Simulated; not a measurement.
An input:

Input:
```yaml
crystal:
  lattice:
    - [0.0, 3.2423762042, 3.2423762042]
    - [3.2423762042, 0.0, 3.2423762042]
    - [3.2423762042, 3.2423762042, 0.0]
  atoms:
    - { symbol: Sc, position: [0.0, 0.0, 0.0] }
    - { symbol: Sc, position: [0.25, 0.25, 0.25] }
kpoints:
  mp_grid: { grid: [11, 11, 11] }
  band_path:
    path:
      - [[0.0, 0.0, 0.0], [0.5, 0.0, 0.5], [0.625, 0.25, 0.625]]  # Γ-X-U
      - [[0.375, 0.375, 0.75], [0.0, 0.0, 0.0], [0.5, 0.5, 0.5], [0.5, 0.25, 0.75], [0.5, 0.0, 0.5]]  # K-Γ-L-W-X
    npoints: 18
basis: { xc_grid: 2 }
hamiltonian:
  xc: pbe
  pseudopotentials: { kind: paw }
scf:
  n_extra_bands: 8
  convergence: { dr2_threshold: 0.0000000001 }
  occupations: { method: gaussian, width: 0.1 }
checkpoint: { write: metal.run }
output:
  forces: true
  stress: true
  eigenvalues: true
  cutoff_correction: 700 eV
  dos:
    e_range: [-15.0, 12.0]
    de: 0.05
    nscf_kmesh: { grid: [17, 17, 17] }
    projected: { site_lists: { cell: [Sc] } }
```

How many symmetry operations and irreducible k-points will the run report?

48 operations, 56 of 1331 k-points.

With a cutoff of 420 eV, how many plane waves at Γ?

1363.

It took roughly 15 core-seconds on shared server cores.

Space group Fd-3m (diamond). The start of the workflow was typed in or built on a structure type; neither database checked (COD, Materials Project) lists it. It is not the phase usual at ambient conditions (space group No. 194). The cell was relaxed with PBE under the symmetry of its start; whether a distortion lowers the energy is not shown. The run is not spin-polarised.

Potentials: the later of the program's two PAW sets.

The program is a plane-wave DFT code.
